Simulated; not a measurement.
A starting guess for Hg:

```xyz
2
Lattice="0.0000 3.6846 3.6846 3.6846 0.0000 3.6846 3.6846 3.6846 0.0000" Properties=species:S:1:pos:R:3 pbc="T T T"
Hg     0.0000     0.0000     0.0000
Hg     1.8423     1.8423     1.8423
```

Problem. What pressure does PBE (plane waves, PAW) find here?

Solution. 0.3 GPa.

Problem. Cell and atoms are relaxed under the start's symmetry. What changes?

Solution. The volume grows by 13.5 % and the energy changes by -5 meV/atom; space group Fd-3m. Structure at the end of this first relaxation, on a coarse k-mesh:
```xyz
2
Lattice="0.0000 3.8439 3.8439 3.8439 0.0000 3.8439 3.8439 3.8439 0.0000" Properties=species:S:1:pos:R:3 pbc="T T T"
Hg     0.0000     0.0000     0.0000
Hg     1.9220     1.9220     1.9220
```

The start of the workflow was typed in or built on a structure type; neither database checked (COD, Materials Project) lists it. It is not the usual solid phase (space group No. 166). Symmetry was held in the PBE relaxation; whether a distortion lowers the energy is not shown. The substance is a gas or liquid at ambient conditions. Spin–orbit coupling is left out wherever it is not named.

Potentials: the later of the program's two PAW sets.
